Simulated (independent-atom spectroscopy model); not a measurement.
Simulated ion backscattering from a thin film (Rutherford cross sections with L'Ecuyer screening, mean atomic weights, no energy loss or resonances); ideal resolution, and atoms about as light as the ion give no peak. Conditions: 2 MeV ⁴He ions, scattering angle 150°.

Question: Which composition gives this spectrum?

| energy (keV) | relative intensity |
| --- | --- |
| 1145 | 4.1 |
| 1853 | 100.0 |

In this model the signal per atom, relative to the largest, is 0.0271 for the peak at 1145, 1.00 for the peak at 1853.

A. AlPt
B. AlPt₃
C. Al₃Pt₂
D. Al₃Pt₅

Answer: C. Assignments: 1145 Al, 1853 Pt. Intensity over signal per atom gives Al 4.1/0.0271 ≈ 150, Pt 100.0/1.00 ≈ 100, in the ratio 3 : 2.
